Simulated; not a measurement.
## antiAuCu3-structured Ra₃Ag

The computed numbers are results of PBEsol, scalar-relativistic (no spin polarisation) in a plane-wave PAW code at 600 eV, Γ-centred 6×6×6 mesh, 0.05 eV Gaussian smearing. The datasets are the program's generated set soft_2.

```
Ra Ag
1.0
     5.75550    0.00000    0.00000
     0.00000    5.75550    0.00000
     0.00000    0.00000    5.75550
Ra Ag
3 1
Direct
  0.00000 0.50000 0.50000
  0.50000 0.50000 0.00000
  0.50000 0.00000 0.50000
  0.00000 0.00000 0.00000
```

The start was a prototype's sites filled with these elements, not a measured cell.

Cell and atoms are those of this level's equilibrium.

The cell has space group Pm-3m (read at 0.01 Å). In it the stress is 0.00, 0.00, 0.00, 0.00, 0.00, 0.00 GPa and the largest force component 0.000 eV/Å. Each change below starts from this cell, without further relaxation. Stress is in GPa, positive in compression, in the order xx, yy, zz, yz, xz, xy; energies are counted from the cell above and are free energies with the smearing's entropy, which match forces and stress in a metal.

Question: What happens when atom 2 (Ra) is moved by 0.05 Å along y?

Answer: The energy changes by 1.2 meV per cell, and the force on it along the shift is -0.0461 eV/Å (−F/u = 0.92 eV/Å²). Stress: -0.01, 0.00, 0.00, 0.00, 0.00, 0.00.
| atom | Fx (eV/Å) | Fy | Fz |
| --- | --- | --- | --- |
| Ra1 | 0.000 | -0.015 | 0.000 |
| Ra2 | 0.000 | -0.046 | 0.000 |
| Ra3 | 0.000 | 0.073 | 0.000 |
| Ag4 | 0.000 | -0.012 | 0.000 |
In a harmonic crystal the energy would rise by −½F·u = ½ × 0.92 × 0.05² eV = 1.2 meV, which matches.

Scalar-relativistic only: spin–orbit splittings of the heavy atoms' levels are missing.

Time and hardware: of two timed runs behind this (PBEsol single point; inputs of 4 atoms), the shorter took 50 s of wall time and the longer 55 s, on 4 threads (processor not recorded). The program was a development build.
